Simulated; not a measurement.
# Ti2O: what changed settings do

All trials start from this input:

```yaml
crystal:
  lattice:
    - [2.9193980238, 0.0, 0.0]
    - [-1.4596990119, 2.5282728524, 0.0]
    - [0.0, 0.0, 4.713]
  atoms:
    - { symbol: Ti, position: [0.6666666667, 0.3333333333, 0.27874], spin: 1.0 }
    - { symbol: Ti, position: [0.3333333333, 0.6666666667, 0.72126], spin: 1.0 }
    - { symbol: O, position: [0.0, 0.0, 0.0] }
basis:
  ecutwfc: 420
kpoints:
  mp_grid: { grid: [6, 6, 4] }
hamiltonian:
  xc: pbe
scf:
  occupations: { method: gaussian, width: 0.1 }
  lower_state_search: "off"
output:
  forces: true
  stress: true
  eigenvalues: true
  populations: true
magnetization:
  spin_polarized: true
```

Command:

```bash
dft run input.yaml --threads 1 --pin off --max-ram 1331MiB --backend cpu --events-out ev --progress --plain --runs-dir out
```

The run converges in 17 SCF iterations on 24 irreducible k-points: pressure 11.96 GPa, largest force 1.030 eV/Å, no gap, cell moment 0.00 μB. It warns that the starting moments were lost.

These settings were drawn at random to show what each does; none of the numbers is a converged property of the crystal. Each trial's input is given as a difference from the reference's; energies are extrapolated to zero smearing where there is one, and pressure is positive in compression.

**Question.** Trial 1:

```diff
 crystal:
   atoms:
-    - { symbol: Ti, position: [0.6666666667, 0.3333333333, 0.27874], spin: 1.0 }
-    - { symbol: Ti, position: [0.3333333333, 0.6666666667, 0.72126], spin: 1.0 }
+    - { symbol: Ti, position: [0.6666666667, 0.3333333333, 0.27874] }
+    - { symbol: Ti, position: [0.3333333333, 0.6666666667, 0.72126] }
 kpoints:
-  mp_grid: { grid: [6, 6, 4] }
+  mp_grid: { grid: [4, 2, 1] }
 scf:
-  lower_state_search: "off"
 output:
-  populations: true
-magnetization:
-  spin_polarized: true
```

What happens?

**Answer.** The run converges in 7 SCF iterations on 5 irreducible k-points: energy 154 meV per atom below the reference, pressure 10.70 GPa, largest force 1.912 eV/Å, no gap. It warns that the mesh lowers the symmetry.

**Question.** Trial 2:

```diff
 crystal:
   atoms:
-    - { symbol: Ti, position: [0.6666666667, 0.3333333333, 0.27874], spin: 1.0 }
-    - { symbol: Ti, position: [0.3333333333, 0.6666666667, 0.72126], spin: 1.0 }
+    - { symbol: Ti, position: [0.6666666667, 0.3333333333, 0.27874] }
+    - { symbol: Ti, position: [0.3333333333, 0.6666666667, 0.72126] }
 hamiltonian:
-  xc: pbe
+  xc: pbesol
 scf:
-  lower_state_search: "off"
+  convergence: { dr2_threshold: "1e-11 eV" }
 output:
-  populations: true
-magnetization:
-  spin_polarized: true
```

What does the program give?

**Answer.** The run converges in 9 SCF iterations on 24 irreducible k-points: pressure 4.49 GPa, largest force 1.258 eV/Å, no gap.

**Question.** Trial 3:

```diff
 crystal:
   atoms:
-    - { symbol: Ti, position: [0.6666666667, 0.3333333333, 0.27874], spin: 1.0 }
-    - { symbol: Ti, position: [0.3333333333, 0.6666666667, 0.72126], spin: 1.0 }
+    - { symbol: Ti, position: [0.6666666667, 0.3333333333, 0.27874] }
+    - { symbol: Ti, position: [0.3333333333, 0.6666666667, 0.72126] }
 kpoints:
-  mp_grid: { grid: [6, 6, 4] }
+  mp_grid: { grid: [3, 3, 2] }
 scf:
-  lower_state_search: "off"
+  n_extra_bands: 3
 output:
-  populations: true
-magnetization:
-  spin_polarized: true
```

How does this run end?

**Answer.** The run converges in 6 SCF iterations on 6 irreducible k-points: energy 28.1 meV per atom above the reference, pressure 13.09 GPa, largest force 1.243 eV/Å, no gap.

**Question.** Trial 4:

```diff
 crystal:
   atoms:
-    - { symbol: Ti, position: [0.6666666667, 0.3333333333, 0.27874], spin: 1.0 }
-    - { symbol: Ti, position: [0.3333333333, 0.6666666667, 0.72126], spin: 1.0 }
+    - { symbol: Ti, position: [0.6666666667, 0.3333333333, 0.27874] }
+    - { symbol: Ti, position: [0.3333333333, 0.6666666667, 0.72126] }
 kpoints:
-  mp_grid: { grid: [6, 6, 4] }
+  mp_grid: { kspacing: 0.85 }
 scf:
-  occupations: { method: gaussian, width: 0.1 }
-  lower_state_search: "off"
+  occupations: { method: fixed }
+  mixing: { beta: 0.16, ndim: 6 }
+  initial_density: { chi_scale: 0, normalization: atom }
+  max_iter: 73
 output:
-  populations: true
-magnetization:
-  spin_polarized: true
```

What happens?

**Answer.** The run converges in 9 SCF iterations on 6 irreducible k-points: energy 38.2 meV per atom above the reference, pressure 13.21 GPa, largest force 1.454 eV/Å, no gap. It warns that bands overlap at the filling; that the bands looked metallic on the way.

**Question.** Trial 5:

```diff
 crystal:
   atoms:
-    - { symbol: Ti, position: [0.6666666667, 0.3333333333, 0.27874], spin: 1.0 }
-    - { symbol: Ti, position: [0.3333333333, 0.6666666667, 0.72126], spin: 1.0 }
+    - { symbol: Ti, position: [0.6666666667, 0.3333333333, 0.27874] }
+    - { symbol: Ti, position: [0.3333333333, 0.6666666667, 0.72126] }
 basis:
-  ecutwfc: 420
+  ecutwfc: 530
 kpoints:
-  mp_grid: { grid: [6, 6, 4] }
+  mp_grid: { grid: [3, 3, 1] }
 scf:
-  occupations: { method: gaussian, width: 0.1 }
-  lower_state_search: "off"
+  occupations: { method: methfessel_paxton, width: 0.021 }
+  max_iter: 60
 output:
-  populations: true
-magnetization:
-  spin_polarized: true
```

What does the program give?

**Answer.** The run converges in 8 SCF iterations on 3 irreducible k-points: energy 150 meV per atom below the reference, pressure 11.39 GPa, largest force 2.287 eV/Å.

**Question.** Trial 6:

```diff
 crystal:
   atoms:
-    - { symbol: Ti, position: [0.6666666667, 0.3333333333, 0.27874], spin: 1.0 }
-    - { symbol: Ti, position: [0.3333333333, 0.6666666667, 0.72126], spin: 1.0 }
+    - { symbol: Ti, position: [0.6666666667, 0.3333333333, 0.27874] }
+    - { symbol: Ti, position: [0.3333333333, 0.6666666667, 0.72126] }
-basis:
-  ecutwfc: 420
+basis: {}
 hamiltonian:
-  xc: pbe
+  xc: pw92
 scf:
-  lower_state_search: "off"
 output:
-  populations: true
-magnetization:
-  spin_polarized: true
```

How does this run end?

**Answer.** The run converges in 6 SCF iterations on 24 irreducible k-points: pressure -1.73 GPa, largest force 1.382 eV/Å, no gap.

**Question.** Trial 7:

```diff
 crystal:
   atoms:
-    - { symbol: Ti, position: [0.6666666667, 0.3333333333, 0.27874], spin: 1.0 }
-    - { symbol: Ti, position: [0.3333333333, 0.6666666667, 0.72126], spin: 1.0 }
+    - { symbol: Ti, position: [0.6666666667, 0.3333333333, 0.27874] }
+    - { symbol: Ti, position: [0.3333333333, 0.6666666667, 0.72126] }
 scf:
-  lower_state_search: "off"
+  n_extra_bands: 12
 output:
-  populations: true
-magnetization:
-  spin_polarized: true
```

How does this run end?

**Answer.** The run converges in 7 SCF iterations on 24 irreducible k-points: the reference's energy to 0.01 meV per atom, pressure 11.96 GPa, largest force 1.030 eV/Å, no gap.

**Question.** Trial 8:

```diff
 crystal:
   atoms:
-    - { symbol: Ti, position: [0.6666666667, 0.3333333333, 0.27874], spin: 1.0 }
-    - { symbol: Ti, position: [0.3333333333, 0.6666666667, 0.72126], spin: 1.0 }
+    - { symbol: Ti, position: [0.6666666667, 0.3333333333, 0.27874] }
+    - { symbol: Ti, position: [0.3333333333, 0.6666666667, 0.72126] }
 kpoints:
-  mp_grid: { grid: [6, 6, 4] }
+  mp_grid: { grid: [3, 3, 1] }
 scf:
-  lower_state_search: "off"
 output:
-  populations: true
-magnetization:
-  spin_polarized: true
```

What happens?

**Answer.** The run converges in 7 SCF iterations on 3 irreducible k-points: energy 150 meV per atom below the reference, pressure 11.43 GPa, largest force 2.166 eV/Å, no gap.

**Question.** Trial 9:

```diff
 crystal:
   atoms:
-    - { symbol: Ti, position: [0.6666666667, 0.3333333333, 0.27874], spin: 1.0 }
-    - { symbol: Ti, position: [0.3333333333, 0.6666666667, 0.72126], spin: 1.0 }
+    - { symbol: Ti, position: [0.6666666667, 0.3333333333, 0.27874] }
+    - { symbol: Ti, position: [0.3333333333, 0.6666666667, 0.72126] }
-basis:
-  ecutwfc: 420
+basis: {}
 scf:
-  lower_state_search: "off"
+  convergence: { dr2_threshold: "1e-3 eV" }
+  conv_thr: 1.0e-08
+  max_iter: 82
 output:
-  populations: true
+relax:
+  adjacent_minimum: "off"
+  constraints: [{ sites: [0, 1, 2] }]
-magnetization:
-  spin_polarized: true
```

What happens?

**Answer.** The program refuses the input:

```text
Error: YAML parse error: error: line 18 column 3: unknown field `conv_thr`, expected one of max_iter, algorithm, n_extra_bands, self_checks, convergence, lower_state_search, omitted_lower_state_checks, lower_solution_reach, mixing, occupations, eigensolver, initial_density, exx
```

Next try, without the unknown key:

```diff
 scf:
-  conv_thr: 1.0e-08
```

The program refuses the input:

```text
Error: invalid value for `relax.constraints`: every degree of freedom is frozen — there is nothing to relax (a `cell:` block would make this a fixed-fractional-coordinate cell relaxation)
```

Next try, with these keys changed back:

```diff
-relax:
-  adjacent_minimum: "off"
-  constraints: [{ sites: [0, 1, 2] }]
```

The run converges in 6 SCF iterations on 24 irreducible k-points: the reference's energy to 0.01 meV per atom, pressure 11.97 GPa, largest force 1.031 eV/Å, no gap. It warns that the SCF threshold is loose for the forces; that the SCF threshold is loose for the stress.

**Question.** Trial 10:

```diff
 crystal:
   atoms:
-    - { symbol: Ti, position: [0.6666666667, 0.3333333333, 0.27874], spin: 1.0 }
-    - { symbol: Ti, position: [0.3333333333, 0.6666666667, 0.72126], spin: 1.0 }
+    - { symbol: Ti, position: [0.6666666667, 0.3333333333, 0.27874] }
+    - { symbol: Ti, position: [0.3333333333, 0.6666666667, 0.72126] }
 kpoints:
-  mp_grid: { grid: [6, 6, 4] }
+  mp_grid: { grid: [7, 4, 3] }
 scf:
-  lower_state_search: "off"
 output:
-  populations: true
-magnetization:
-  spin_polarized: true
```

What happens?

**Answer.** The run converges in 6 SCF iterations on 43 irreducible k-points: energy 5.13 meV per atom above the reference, pressure 12.08 GPa, largest force 1.068 eV/Å, no gap. It warns that the mesh lowers the symmetry.

**Question.** Trial 11:

```diff
 crystal:
   atoms:
-    - { symbol: Ti, position: [0.6666666667, 0.3333333333, 0.27874], spin: 1.0 }
-    - { symbol: Ti, position: [0.3333333333, 0.6666666667, 0.72126], spin: 1.0 }
+    - { symbol: Ti, position: [0.6666666667, 0.3333333333, 0.27874] }
+    - { symbol: Ti, position: [0.3333333333, 0.6666666667, 0.72126] }
 basis:
-  ecutwfc: 420
+  ecutwfc: "39 Ry"
 scf:
-  lower_state_search: "off"
 output:
-  populations: true
-magnetization:
-  spin_polarized: true
```

What happens?

**Answer.** The run converges in 7 SCF iterations on 24 irreducible k-points: energy 2.87 meV per atom below the reference, pressure 11.96 GPa, largest force 1.029 eV/Å, no gap.

Timing: 12 of the runs behind this (inputs of 3 atoms) took 1.7 to 10 s of wall time each (median 3.1 s), on one thread (processor not recorded). For example: PBE single point (10 runs), 1.7 to 10 s each; PBEsol single point, 3.3 s. This isn't a like-for-like benchmark. The program was a development build.
